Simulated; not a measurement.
AlAg:
```
CELL_PARAMETERS angstrom
      0.00000     2.65986     2.65986
      2.65986     0.00000     2.65986
      2.65986     2.65986     0.00000
ATOMIC_POSITIONS crystal
  Ag 0.00000 0.00000 0.00000
  Al 0.50000 0.50000 0.50000
```

Relaxed with PBEsol. Special points in fractions of this cell's reciprocal vectors: Γ (0.000, 0.000, 0.000); X (0.500, 0.000, 0.500); U (0.625, 0.250, 0.625); K (0.375, 0.375, 0.750); L (0.500, 0.500, 0.500); W (0.500, 0.250, 0.750).

Problem. List the band energies nearest the Fermi level at these points for plane-wave PAW PBEsol with spin–orbit coupling.

Solution. In eV from the Fermi level; about four levels below and three above (degenerate sets whole), none deeper than 8.9 eV; points with the same levels are listed once.

```csv
k,below,above
Γ,-5.22 -5.22 -5.22 -5.22 -5.20 -5.20,4.39 4.39 4.61 4.61 4.61 4.61
X,-3.23 -3.23 -1.96 -1.96,0.74 0.74 0.91 0.91
U,-2.06 -2.06 -1.70 -1.70,1.91 1.91 4.78 4.78
L,-4.83 -4.83 -3.11 -3.11,5.41 5.41 5.69 5.69
W,-1.27 -1.27 -1.18 -1.18,8.61 8.61 9.02 9.02
```

Space group Fm-3m (rock salt). The start of the workflow was typed in or built on a structure type; neither database checked (COD, Materials Project) lists it. It is a hypothetical cell. Symmetry was held in the PBEsol relaxation. At this level the phase is mechanically unstable. The run is not spin-polarised. The volume moved by 18 % from the start of the relaxation. Its formation energy is also positive at this level, so the cell is neither stable nor metastable there.

Potentials: the earlier of the program's two PAW sets. The files were generated under PBE; for other functionals the program regenerates the frozen cores, and for LDA and PBEsol the local potential too.
